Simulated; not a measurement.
ZrSe2:
Space group P-3m1 (No. 164); a = 3.6937 Å, b = 3.6937 Å, c = 5.9474 Å, α = 90.00°, β = 90.00°, γ = 120.00°

| atom | site | symmetry | x | y | z |
|---|---|---|---|---|---|
| Zr | 1a | -3m. | 0.0000 | 0.0000 | 0.0000 |
| Se | 2d | 3m. | 0.3333 | 0.6667 | 0.2663 |

Relaxed at zero pressure with the unnamed program at the LDA level (PAW).

Q: The volume is lowered by 6 % and shape and atoms relax at that volume. What pressure results, and how do the axes share the change?

A: 2.9 GPa; a -1.6 %, b -1.6 %, c -2.9 %; the energy rises by 12 meV/atom.

Q: Give the new structure.

A: 
Space group P-3m1 (No. 164); a = 3.634 Å, b = 3.634 Å, c = 5.775 Å, α = 90.00°, β = 90.00°, γ = 120.00°

```json
[
 {"atom": "Zr", "site": "1a", "symmetry": "-3m.", "x": "0.0000", "y": "0.0000", "z": "0.0000"},
 {"atom": "Se", "site": "2d", "symmetry": "3m.", "x": "0.3333", "y": "0.6667", "z": "0.2770"}
]
```

The phase is kept; no other phase was compared at this pressure.

The cell was relaxed with LDA under the symmetry of its start. The run is not spin-polarised. A crystal of weakly bound layers computed without a dispersion correction: the cell and the soft elastic constants depend strongly on that.

Potentials: the later of the program's two PAW sets.
